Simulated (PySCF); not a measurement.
A molecule has these computed properties:

```
Property                                                                                              Result
------------------------------------------------------------------------------------------------  ----------
dipole moment (CAM-B3LYP/def2-TZVPD, PySCF; gas phase, geometry r2SCAN-D4/def2-SVP)                   2.49 D
mean static polarisability (CAM-B3LYP/def2-TZVPD, PySCF; gas phase, geometry r2SCAN-D4/def2-SVP)  88.9 bohr³
dipole moment (B3LYP/def2-TZVPD, PySCF; gas phase, geometry PBE0-D3(BJ)/def2-SVP)                     2.31 D
dipole moment (PBE/def2-TZVPD, PySCF; gas phase, geometry r2SCAN-D4/def2-SVP)                         2.12 D
mean static polarisability (B3LYP/def2-TZVPD, PySCF; gas phase, geometry PBE0-D3(BJ)/def2-SVP)    90.5 bohr³
mean static polarisability (PBE/def2-TZVPD, PySCF; gas phase, geometry r2SCAN-D4/def2-SVP)        93.2 bohr³
```

Problem. Which substance is it?
(A) BrCl (SMILES ClBr)
(B) C2H6Sb+ (SMILES [CH3][Sb+][CH3])
(C) HBeBr (SMILES [BeH][Br])
(D) Br2Sb (SMILES [Br][Sb][Br], multiplicity 2)

Solution. D, Br2Sb (SMILES [Br][Sb][Br], multiplicity 2). The others differ: HBeBr (SMILES [BeH][Br]) has dipole moment 0.17 D (PBE/def2-TZVPD, PySCF; gas phase, geometry PBE0-D3(BJ)/def2-TZVPD) and dipole moment 0.39 D (CAM-B3LYP/def2-TZVPD, PySCF; gas phase, geometry PBE0-D3(BJ)/def2-TZVPD); BrCl (SMILES ClBr) has dipole moment 0.46 D (PBE/def2-TZVPD, PySCF; gas phase, geometry B3LYP-D3(BJ)/def2-TZVP) and mean static polarisability 39.1 bohr³ (PBE/def2-TZVPD, PySCF; gas phase, geometry B3LYP-D3(BJ)/def2-TZVP); C2H6Sb+ (SMILES [CH3][Sb+][CH3]) has mean static polarisability 59.3 bohr³ (PBE/def2-TZVPD, PySCF; gas phase, geometry B3LYP-D3(BJ)/def2-SVP) and mean static polarisability 58.3 bohr³ (B3LYP/def2-TZVPD, PySCF; gas phase, geometry B3LYP-D3(BJ)/def2-SVP).
